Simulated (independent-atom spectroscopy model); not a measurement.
Simulated: angle-resolved photoelectron peak ratio of a uniform film on a substrate, with effective attenuation lengths from TPP-2M inelastic mean free paths (nominal band gaps) corrected for elastic scattering by the single-scattering albedo, Dirac-Hartree-Slater cross sections, magic-angle geometry in the dipole approximation. Angles are from the surface normal. Film Be (1.84 g/cm³) on GaN (6.15 g/cm³), photon energy 5414.7 eV, peaks Be 1s (film) and Ga 2s (substrate).

Attenuation lengths: 9.55 nm for the film peak in the film, 7.69 nm for the substrate peak in the film and 5.36 nm in the substrate.

Problem. The model is R = R∞·[1 − exp(−d/(L_f cos θ))]/exp(−d/(L_s cos θ)), with L_f and L_s the lengths of the film and substrate peaks in the film, and R∞ = 0.03032 the ratio of the two bulk signals. How thick is the film?

```
emission angle (°)  film/substrate ratio
                 0               0.00138
                10               0.00140
                20               0.00147
                30               0.00160
                40               0.00182
                45               0.00198
                50               0.00218
                55               0.00246
```

Solution. d = 0.42 nm. At normal emission 1 − exp(−d/L_f) = 0.0430 and exp(−d/L_s) = 0.947, which gives R ≈ 0.00138.
